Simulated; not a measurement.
**fluorite-structured PaH2**

Computed with an electronic-structure code (plane waves, PAW, 420 eV cutoff): PBE with spin–orbit coupling, two-component spinors, Γ-centred 12×12×12 mesh, 0.05 eV Gaussian smearing. The datasets are the program's generated set soft_2.

```
Pa H
1.0
     0.00000    2.64417    2.64417
     2.64417    0.00000    2.64417
     2.64417    2.64417    0.00000
Pa H
1 2
Direct
  0.00000 0.00000 0.00000
  0.25000 0.25000 0.25000
  0.75000 0.75000 0.75000
```

The structure was built from a prototype; whether the compound forms in it isn't claimed.

Starting moments: Pa 2.0 μB on each such atom, all parallel. Spin axis [100] (Cartesian).

The run ends ferromagnetic, with site spin moments Pa 0.53; H 0.12 μB.

The pressure at this geometry is -0.2 GPa.

Q: Which orbitals carry the states at the Fermi level, and how many states are there?

A: Within 0.1 eV of it: Pa 5f 81 %, Pa 6d 17 % (shares among the projected shells). The Fermi level sits on a steep edge: the density of states is 3.7, 8.2 and 11.7 states/eV per cell at −0.1, 0 and +0.1 eV.

Density of states (tetrahedra, averaged over 0.3 eV; states/eV per cell of 3 atoms; energy in eV from the Fermi level; projections on Löwdin-orthogonalised atomic orbitals, summed over sites):

```csv
E,total,Pa 5f j=7/2,Pa 5f j=5/2,Pa 6d,H 1s,Pa 6p
-5.80,1.5,0.0,0.0,0.7,0.6,0.1
-5.50,0.8,0.0,0.0,0.3,0.4,0.1
-5.20,0.8,0.1,0.0,0.2,0.4,0.0
-4.90,1.1,0.1,0.1,0.3,0.5,0.1
-4.60,1.4,0.1,0.1,0.4,0.7,0.2
-4.30,1.7,0.1,0.1,0.4,0.8,0.2
-4.00,0.9,0.1,0.1,0.2,0.5,0.1
-3.70,0.5,0.0,0.0,0.1,0.2,0.1
-3.40,0.1,0.0,0.0,0.0,0.1,0.0
-3.10,0.0,0.0,0.0,0.0,0.0,0.0
-2.80,0.1,0.0,0.0,0.1,0.0,0.0
-2.50,0.3,0.0,0.0,0.2,0.0,0.0
-2.20,0.4,0.0,0.0,0.3,0.0,0.0
-1.90,0.6,0.0,0.0,0.5,0.0,0.0
-1.60,0.9,0.1,0.1,0.7,0.0,0.0
-1.30,1.0,0.1,0.1,0.7,0.0,0.0
-1.00,1.1,0.2,0.2,0.7,0.0,0.0
-0.70,1.0,0.2,0.2,0.5,0.0,0.0
-0.40,1.3,0.3,0.5,0.4,0.0,0.0
-0.10,4.6,0.9,2.6,1.0,0.0,0.0
0.20,7.4,1.3,4.8,1.1,0.0,0.0
0.50,8.3,1.1,5.8,1.2,0.0,0.0
0.80,2.4,1.3,0.4,0.6,0.0,0.0
1.10,8.3,5.8,1.5,0.9,0.0,0.0
1.40,8.9,6.6,1.5,0.7,0.1,0.0
1.70,5.2,4.0,0.4,0.6,0.1,0.0
2.00,2.7,1.7,0.3,0.6,0.1,0.0
2.30,1.2,0.5,0.2,0.5,0.0,0.0
2.60,1.1,0.3,0.1,0.6,0.0,0.0
2.90,1.2,0.3,0.1,0.8,0.0,0.0
3.20,1.4,0.2,0.1,1.0,0.0,0.0
3.50,1.1,0.2,0.1,0.8,0.0,0.0
```

Of the 1.66 f electrons on Pa, 1.01 have j = 5/2 and 0.65 have j = 7/2, a share of 61 % in j = 5/2. Without spin–orbit coupling the share would be 6/14 = 43 %, in the jj limit 100 %, so the shell stands 31 % of the way to jj coupling.

Site moments are of spin, integrated over Gaussian weights of 0.5 Å, which gives about a tenth less on f atoms than spheres do.

On the Pa 5f shell the spin moment is 0.64 μB and the orbital moment 0.53 μB, opposed to it, 0.11 μB net (projected on atomic orbitals, along the moments' axis).

Of two timed runs behind this (inputs of 3 atoms), the shorter needed 15 s of wall time and the longer 73 s, on 2 threads of Arm Neoverse V2. Among them: PBE single point with spin-orbit coupling, 73 s. Launch command: `dft run input.yaml --threads 2 --pin off --max-ram 3072MiB --backend cpu --events-out ev --progress --plain --runs-dir out`. The hosts were shared, so the times are rough. The program was a development build.
